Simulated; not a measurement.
Data sheet: Co₃Ge₂ (DFT)

Co$_{3}$Ge$_{2}$:
```cif
data_Co3Ge2
_chemical_formula_sum 'Co3 Ge2'
_space_group_name_H-M_alt 'P 1'
_space_group_IT_number 1
_cell_length_a 3.90212
_cell_length_b 3.90212
_cell_length_c 4.83864
_cell_angle_alpha 90.000
_cell_angle_beta 90.000
_cell_angle_gamma 120.000
loop_
_space_group_symop_operation_xyz
  'x, y, z'
loop_
_atom_site_label
_atom_site_type_symbol
_atom_site_fract_x
_atom_site_fract_y
_atom_site_fract_z
_atom_site_occupancy
Co1 Co 0.66667 0.33333 0.24242 1
Co2 Co 0.66667 0.33333 0.75758 1
Co3 Co 0.00000 0.00000 0.50000 1
Ge1 Ge 0.00000 0.00000 0.00000 1
Ge2 Ge 0.33333 0.66667 0.50000 1
```
The run is spin-polarised; directions of the spins, atom by atom: ↑ ↑ ↑ 0 0.

Space group P-6m2 (No. 187); conventional cell a = 3.9021 Å, b = 3.9021 Å, c = 4.8386 Å, α = 90.00°, β = 90.00°, γ = 120.00°.

Method: plane-wave PAW r²SCAN. Structure relaxed to zero pressure with the same functional. Other levels are named where they apply.

**Cell and energy**

```yaml
volume_per_atom: 12.76 Å³
density: 8.38 g/cm³
Formation energy from the elements (no fitted shifts): 0.025 eV/atom
```

**Electronic structure**

```yaml
electronic_character: metallic (no gap)
Density of states at the Fermi level: 0.77 states/eV per atom (mean over ±0.08 eV)
```

**Magnetism**

```yaml
magnetic_order: ferromagnetic
net_moment: 0.57 μB per atom
```

**Mechanics**

```yaml
Bulk modulus (Birch–Murnaghan fit): 1650 kbar
Pressure derivative B′: 5.6
```

**Charges**

```yaml
bader_charges: Co -0.28 to +0.04, Ge +0.07 to +0.13 e
```

The first step of the workflow began from a Materials Project structure, measured or hypothetical; the Crystallography Open Database copy checked does not list it. Its standing as an ambient phase is unchecked. The cell was relaxed with r²SCAN under the symmetry of its start; whether a distortion lowers the energy is not shown. Spin order of the final state: ferromagnetic, the only order run, not a proven ground state. Other orbital occupations within this spin state were not tried. For itinerant 3d metals, meta-GGAs of the SCAN family and hybrids are commonly reported to give too large moments. Point labels and valley counts follow the cell and symmetry of the run, lower than the named group. The references are the lowest solids computed at this level, not always the standard phases. Scalar-relativistic: spin–orbit coupling is off unless named, which matters more the heavier the elements.

Potentials: the later of the program's two PAW sets.
